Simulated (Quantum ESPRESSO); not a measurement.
Field gradients of SiO$_{2}$ from the PAW reconstruction of the field gradient on a scalar-relativistic PBE ground state (a modified build of Quantum ESPRESSO, JTH datasets), 22.5 Ha, k-mesh 5×5×4 through Γ:

```
CELL_PARAMETERS angstrom
      4.97559     0.00000     0.00000
      0.00000     4.97559     0.00000
      0.00000     0.00000     6.90089
ATOMIC_POSITIONS crystal
  Si 0.19675 0.19675 0.00000
  Si 0.30325 0.69675 0.75000
  Si 0.80325 0.80325 0.50000
  Si 0.69675 0.30325 0.25000
  O  0.61039 0.73824 0.68204
  O  0.76176 0.11039 0.43204
  O  0.38961 0.26176 0.18204
  O  0.23824 0.88961 0.93204
  O  0.11039 0.76176 0.56796
  O  0.26176 0.38961 0.81796
  O  0.88961 0.23824 0.06796
  O  0.73824 0.61039 0.31796
```
The geometry is a computed Materials Project entry, not a measured one. It is SiO2 in P4₃2₁2. Stability against distortions was not tested. Forces on the atoms reach 0.12 eV/Å at this level.

Vzz is the sum of three terms, each taken along its main axis: the smooth valence density, the ions (nucleus and frozen core) with the augmentation charges of all other spheres, and the all-electron minus smooth density in the atom's own sphere. The split hangs on the datasets.  Cores are frozen. Against all-electron runs on small test molecules, this scheme's |Vzz| missed by −6 % on Si, −2 to +6 % on O. Where η passes 0.9 the sign of Vzz means little.

```json
[
 {"site": "O (atoms 5, 6, 7, 8, 9, 10, …)", "smooth valence density": "-0.415", "ions and other spheres": "0.658", "own sphere": "?", "Vzz (a.u.)": "?"}
]
```

Question: What belongs in the gaps?

Answer: 
- O (atoms 5, 6, 7, 8, 9, 10, …), own sphere: 0.683
- O (atoms 5, 6, 7, 8, 9, 10, …), Vzz (a.u.): 0.926
